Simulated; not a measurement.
Question: Each is relaxed and computed with an electronic-structure code at the r²SCAN level (PAW). Which alone has a direct gap?
A) NiO, nearly rock salt
B) SiO2, P3_121 (Si on 3b, O on 6c)
C) MgO, CsCl type
D) CaO, P6_3/mmc (Ca on 2d, O on 2c)

Answer: D, CaO, P6_3/mmc (Ca on 2d, O on 2c). CaO: gap 3.63 eV (direct); SiO2: gap 6.60 eV (indirect); MgO: gap 3.49 eV (indirect); NiO: gap 2.37 eV (indirect). Spin orders computed, not proven ground states: NiO, nearly rock salt antiferromagnetic. Not the usual ambient phase: CaO, P6_3/mmc (Ca on 2d, O on 2c); MgO, CsCl type. Unstable at this level: MgO, CsCl type. All cells were relaxed under the symmetry of their starts (and spin orders); stability against distortions was not tested throughout. No Hubbard U is applied.

Potentials: the later of the program's two PAW sets.
